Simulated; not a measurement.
OsC:
```xyz
2
Lattice="0.0000 2.2830 2.2830 2.2830 0.0000 2.2830 2.2830 2.2830 0.0000" Properties=species:S:1:pos:R:3 pbc="T T T"
Os     0.0000     0.0000     0.0000
C      1.1415     1.1415     1.1415
```

Relaxed with PBEsol. Special points in fractions of this cell's reciprocal vectors: Γ (0.000, 0.000, 0.000); X (0.500, 0.000, 0.500); U (0.625, 0.250, 0.625); K (0.375, 0.375, 0.750); L (0.500, 0.500, 0.500); W (0.500, 0.250, 0.750).

Q: List the band energies nearest the Fermi level at these points for PBEsol with spin–orbit coupling in a plane-wave PAW code.

A: In eV from the Fermi level; about four levels below and three above (degenerate sets whole), none deeper than 8.9 eV; points with the same levels are listed once.

| k | below | above |
|---|---|---|
| Γ | -1.40 -1.40 -1.40 -1.40 | 3.40 3.40 7.15 7.15 7.15 7.15 |
| X | -2.61 -2.61 -0.08 -0.08 | 0.73 0.73 1.66 1.66 |
| U | -3.57 -3.18 -1.17 -0.72 | 0.67 0.72 2.67 |
| L | -1.09 -1.09 -0.42 -0.42 | 0.29 0.29 4.47 4.47 |
| W | -2.82 -1.96 -1.52 -0.95 | 0.18 0.33 2.41 |

Space group F-43m (zinc blende). The start of the workflow was typed in or built on a structure type; neither database checked (COD, Materials Project) lists it. Its standing as an ambient phase is unchecked. Symmetry was held in the PBEsol relaxation. At this level the phase is mechanically unstable. The run is not spin-polarised. Its formation energy is positive at this level.

Potentials: the earlier of the program's two PAW sets. The files were generated under PBE; for other functionals the program regenerates the frozen cores, and for LDA and PBEsol the local potential too.
